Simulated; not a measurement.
The relaxed structure here is a generated cell of SiNi: the first start was made by placing the elements on the sites of a structure type, and the end was not matched to a known phase here, so it may be hypothetical. Known forms of SiNi include space group No. 62.

The end point of a relaxation of SiNi. All values below come from PBEsol (plane waves to 420 eV, PAW, scalar-relativistic).

```cif
data_Ni6Si6
_chemical_formula_sum 'Ni6 Si6'
_space_group_name_H-M_alt 'P 1'
_space_group_IT_number 1
_cell_length_a 6.08243
_cell_length_b 6.08243
_cell_length_c 6.08243
_cell_angle_alpha 133.407
_cell_angle_beta 104.254
_cell_angle_gamma 93.819
loop_
_space_group_symop_operation_xyz
  'x, y, z'
loop_
_atom_site_label
_atom_site_type_symbol
_atom_site_fract_x
_atom_site_fract_y
_atom_site_fract_z
_atom_site_occupancy
Ni1 Ni 0.00000 0.50000 0.00000 1
Ni2 Ni 0.50000 0.50000 0.50000 1
Ni3 Ni 0.00000 0.00000 0.50000 1
Ni4 Ni 0.50000 0.00000 0.00000 1
Ni5 Ni 0.73866 0.50000 0.23866 1
Ni6 Ni 0.26134 0.50000 0.76134 1
Si1 Si 0.66232 0.00000 0.66232 1
Si2 Si 0.33768 0.00000 0.33768 1
Si3 Si 0.68043 0.68043 0.00000 1
Si4 Si 0.15648 0.65648 0.50000 1
Si5 Si 0.84352 0.34352 0.50000 1
Si6 Si 0.31957 0.31957 0.00000 1
```

Question: Determine the symmetry and give the standard cell with its independent sites.

Answer: Space group Immm (No. 71); a = 4.811 Å, b = 7.468 Å, c = 8.310 Å, α = 90.00°, β = 90.00°, γ = 90.00°

```csv
atom,site,symmetry,x,y,z
Ni,8k,-1,0.2500,0.2500,0.2500
Ni,4h,m2m,0.0000,0.2387,0.5000
Si,4g,m2m,0.0000,0.3377,0.0000
Si,4i,mm2,0.0000,0.0000,0.3196
Si,4j,mm2,0.5000,0.0000,0.1565
```

Question: Give the shortest distances between elements (the closest pairs, up to four, under 3.6 Å).

Answer: Ni–Si 2.29 Å; Ni–Ni 2.40 Å; Si–Si 2.42 Å.

The volume per atom comes out as 12.44 Å³ and the band gap is zero (metallic). The density of states at the Fermi level comes out as about 0.37 states/eV/atom (0.05 eV Fermi–Dirac broadening, 12×12×12 k-mesh).

No spin polarisation in the result. A magnetic state may lie lower.

The run could not lose the symmetry of its start: the end is stationary, and may be a saddle point rather than a minimum.

It was reached from a disturbed copy of a P6/mmm (No. 191) cell (AFLOW prototype AB_hP6_191_f_ad (B35, as in CoSn)), against which it lies -0.08 eV/atom.
